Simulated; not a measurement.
ZnO (rock salt, space group No. 225), PBEsol in a plane-wave PAW code: ε∞ = 5.45, cell volume 19.39 Å³. Infrared-active transverse modes:

```json
[
 {"ω_TO (cm⁻¹)": "232.0", "oscillator strength S_xx (e²/amu)": "0.4528"}
]
```

Question: Compute the static dielectric constant.

Answer: Each mode adds (4.921e7/V) S/ω²: 21.34. So ε0 = 26.8.

Question: What LO frequency does the Lyddane–Sachs–Teller relation give?

Answer: ω_LO = ω_TO √(ε0/ε∞) = 514 cm⁻¹.

Space group Fm-3m (rock salt). This is a known high-pressure phase of the composition, computed here at zero pressure and temperature. The cell was relaxed with PBEsol under the symmetry of its start; phonons on a q-mesh show no instability.

Potentials: the later of the program's two PAW sets.
